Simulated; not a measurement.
MoP:
```
MoP
1.0
    2.97430     0.00000     0.00000
    0.00000     2.97430     0.00000
    0.00000     0.00000     2.97430
Mo P
1 1
Direct
  0.00000   0.00000   0.00000
  0.50000   0.50000   0.50000
```

Relaxed with PBEsol.

Q: Decompose the optical modes at the zone centre into irreducible representations, and say which are infrared and Raman allowed.

A: Point group m-3m: Γ_opt = T1u. Infrared: T1u. Raman: none.

Q: Assign frequencies (DFPT, the unnamed program at the PBEsol level (PAW)).

A: T1u 214 cm⁻¹.

Space group Pm-3m (CsCl type). The cell is a constructed one: a structure type filled with these elements; neither database checked (COD, Materials Project) lists it. COD files the formula under space group No. 187, so this cell is another polymorph or a model. Its standing as an ambient phase is unchecked. Symmetry was held in the PBEsol relaxation; of distortions, only those at the zone centre were tested. No spin polarisation was allowed. As this level gives no gap, phonon frequencies hold no LO–TO term and depend on the k-mesh and smearing (Fermi–Dirac, 0.1 eV here).

Potentials: the earlier of the program's two PAW sets. The files were generated under PBE; for other functionals the program regenerates the frozen cores, and for LDA and PBEsol the local potential too.
